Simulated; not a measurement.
NbAs (NbAs type, space group I4_1md)

```cif
data_As4Nb4
_chemical_formula_sum 'Nb4 As4'
_space_group_name_H-M_alt 'I41md'
_space_group_IT_number 109
_space_group_name_Hall 'I 4bw -2'
_cell_length_a 3.47358
_cell_length_b 3.47358
_cell_length_c 11.74872
_cell_angle_alpha 90.000
_cell_angle_beta 90.000
_cell_angle_gamma 90.000
loop_
_atom_site_label
_atom_site_type_symbol
_atom_site_symmetry_multiplicity
_atom_site_Wyckoff_symbol
_atom_site_fract_x
_atom_site_fract_y
_atom_site_fract_z
_atom_site_occupancy
Nb1 Nb 4 a 0.00000 0.00000 0.74889 1
As1 As 4 a 0.00000 0.00000 0.16711 1
```
(The calculation used a cell of 4 atoms; values per cell refer to that cell.)

Equation-of-state scan: isotropic scaling of the cell above, V₀ being its volume. The atoms relax within the cell's symmetry.

Computed with PBE (plane waves to 420 eV, PAW, scalar-relativistic). k mesh 19×19×19 (Γ-centred), Fermi-Dirac smearing 0.05 eV. Energies are smeared free energies. With the shape held, the modulus is that of even scaling; a crystal free to change shape is softer. At this level the bands of NbAs touch or barely overlap. NbAs is run without spin polarisation. NbAs was relaxed with its symmetry unable to fall. Relaxed NbAs has the space group of a phase filed in the COD or a table of measured cells, and wasn't matched to it further. The zero of ΔE is the relaxed starting cell. The last digit holds for this mesh only.

```tsv
V (Å³/atom)	ΔE (meV/atom)
14.884	316.3
15.452	189.4
16.019	99.9
16.586	41.7
17.153	9.8
17.720	0.0
18.287	8.7
18.854	33.1
19.421	70.4
19.988	118.7
20.555	176.2
```

What is the fitted pressure derivative B₀′?

4.4.

What bulk modulus at fixed cell shape B₀ follows from a third-order Birch-Murnaghan fit?

163 GPa. Check by three points about V = 17.720 Å³/atom, step 1.134: d²E/dV² ≈ (42 − 2·0 + 33) meV / 1.134² = 0.0583 eV/Å⁶, and V·d²E/dV² × 160.2 = 166 GPa.

(Under strain, the slope of the energy per volume gives the stress and its curvature an elastic modulus.)
